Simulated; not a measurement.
Ga:
```
CELL_PARAMETERS angstrom
      2.21195    -3.74649     0.00000
      2.21195     3.74649     0.00000
      0.00000     0.00000     4.43377
ATOMIC_POSITIONS crystal
  Ga 0.65592 0.34408 0.41525
  Ga 0.34408 0.65592 0.58475
  Ga 0.84408 0.15592 0.91525
  Ga 0.15592 0.84408 0.08475
```

Relaxed with LDA. Special points in fractions of this cell's reciprocal vectors: Γ (0.000, 0.000, 0.000); Y (-0.500, 0.500, 0.000); C0 (-0.337, 0.663, 0.000); Σ0 (0.337, 0.337, 0.000); Z (0.000, 0.000, 0.500); A0 (0.337, 0.337, 0.500); E0 (-0.337, 0.663, 0.500); T (-0.500, 0.500, 0.500); S (0.000, 0.500, 0.000); R (0.000, 0.500, 0.500).

### Question
List the band energies nearest the Fermi level at these points for DFT-LDA with PAW potentials.

### Answer
In eV from the Fermi level; about four levels below and three above (degenerate sets whole), none deeper than 8.9 eV; points with the same levels are listed once.

```
k                     below                above
--  -----------------------  -------------------
Γ   -3.87 -1.82 -1.65 -0.75       0.95 1.08 1.10
Y   -4.13 -3.47 -1.70 -1.59       1.14 1.23 3.57
C0  -6.74 -1.13 -1.08 -0.12       0.00 1.10 2.08
Z               -0.02 -0.02  0.03 0.03 0.12 0.12
A0  -6.20 -6.20 -3.81 -3.81  4.28 4.28 5.36 5.36
T   -1.35 -1.35 -0.94 -0.94  7.03 7.03 8.32 8.32
S   -3.48 -3.48 -1.44 -1.44  0.82 0.82 4.38 4.38
R   -6.49 -6.49 -1.59 -1.59  0.60 0.60 7.54 7.54
```

Space group Cmce (α-Ga). The cell was relaxed with LDA under the symmetry of its start. Scalar-relativistic: spin–orbit coupling is off unless named, which matters more the heavier the elements.

Potentials: the earlier of the program's two PAW sets. The files were generated under PBE; for other functionals the program regenerates the frozen cores, and for LDA and PBEsol the local potential too.
